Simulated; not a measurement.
Li: one input, then a changed one

The cell is the one relaxed in the Materials Project (mp-135), not relaxed further here; entries there can be hypothetical. The listed cell was then made from it by scaling, straining or moving an atom.

First run: DFT, r2SCAN, PAW with the program's default frozen-core files, scalar-relativistic.

Command: `dft run input.yaml --threads 1 --pin off --max-ram 2048MiB --backend cpu --events-out ev --progress --plain --runs-dir out` The run took 4.5 s on 1 thread of Arm Neoverse V1, on a shared host, peak memory 0.31 GiB.

```yaml
crystal:
  lattice:
    - [-1.7533835388, 1.7533835388, 1.7533835388]
    - [1.7533835388, -1.7533835388, 1.7533835388]
    - [1.7533835388, 1.7533835388, -1.7533835388]
  atoms:
    - { symbol: Li, position: [0.0, 0.0, 0.0] }
kpoints:
  mp_grid: { grid: [17, 17, 17] }
scf:
  occupations: { method: fermi_dirac, width: 0.05 }
hamiltonian:
  xc: r2scan
  pseudopotentials: { kind: paw }
output:
  forces: true
  stress: true
  eigenvalues: true
  efg: { contact_densities: true }
  write_density: true
  write_potential: true
  elf: true
  volumetric_format: npy
```

Result: converged; pressure -0.31 GPa; 6 SCF iterations.

The input is then changed:

```diff
@@ -7,9 +7,9 @@
     - { symbol: Li, position: [0.0, 0.0, 0.0] }
 kpoints:
-  mp_grid: { grid: [17, 17, 17] }
+  mp_grid: { grid: [6, 6, 6] }
 scf:
   occupations: { method: fermi_dirac, width: 0.05 }
 hamiltonian:
-  xc: r2scan
+  xc: pbesol
   pseudopotentials: { kind: paw }
 output:
@@ -18,7 +18,3 @@
   eigenvalues: true
   efg: { contact_densities: true }
-  write_density: true
-  write_potential: true
-  elf: true
-  volumetric_format: npy
```

**Question.** Predict the outcome of the changed run.

**Answer.** It converged; pressure -0.65 GPa; 6 SCF iterations.
